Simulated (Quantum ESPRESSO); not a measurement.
```yaml
crystal:
  lattice:
    - [0.00000, 4.03552, 4.03552]
    - [4.03552, 0.00000, 4.03552]
    - [4.03552, 4.03552, 0.00000]
  atoms:
    - { symbol: Sr, position: [0.75000, 0.75000, 0.75000] }
    - { symbol: Sr, position: [0.25000, 0.25000, 0.25000] }
    - { symbol: Zn, position: [0.50000, 0.50000, 0.50000] }
    - { symbol: W, position: [0.00000, 0.00000, 0.00000] }
    - { symbol: O, position: [0.75401, 0.75401, 0.24599] }
    - { symbol: O, position: [0.24599, 0.24599, 0.75401] }
    - { symbol: O, position: [0.24599, 0.75401, 0.75401] }
    - { symbol: O, position: [0.75401, 0.24599, 0.24599] }
    - { symbol: O, position: [0.75401, 0.24599, 0.75401] }
    - { symbol: O, position: [0.24599, 0.75401, 0.24599] }
```
The cell was made here from a computed Materials Project entry: O5 and its equivalents moved by 0.04 Å along (0.00, 0.00, -1.00), space group kept. The parent is Sr2ZnWO6 in Fm-3m; whether this form has been observed was not checked. Stability against distortions was not tested. The run has no spin polarisation.

A lattice sum over point charges, one formal value an element (Sr +2, Zn +2, W +6, O -2), with no Sternheimer factor, costs far less than a self-consistent run. Taken along the main axis of each site's self-consistent tensor, it gives:

| site | V along that axis, point charges (a.u.) |
|---|---|
| O (atoms 5, 6, 7, 8, 9, 10) | 0.201 |

**Question.** How do the values of the PAW reconstruction of the field gradient on a scalar-relativistic PBE ground state (a modified build of Quantum ESPRESSO, JTH datasets) compare?

**Answer.** 
| site | Vzz, PAW (a.u.) | PAW over point charges |
|---|---|---|
| O | 0.283 | 1.4 |
  Cores are frozen. Against all-electron runs on small test molecules, this scheme's |Vzz| missed by −2 to +6 % on O.
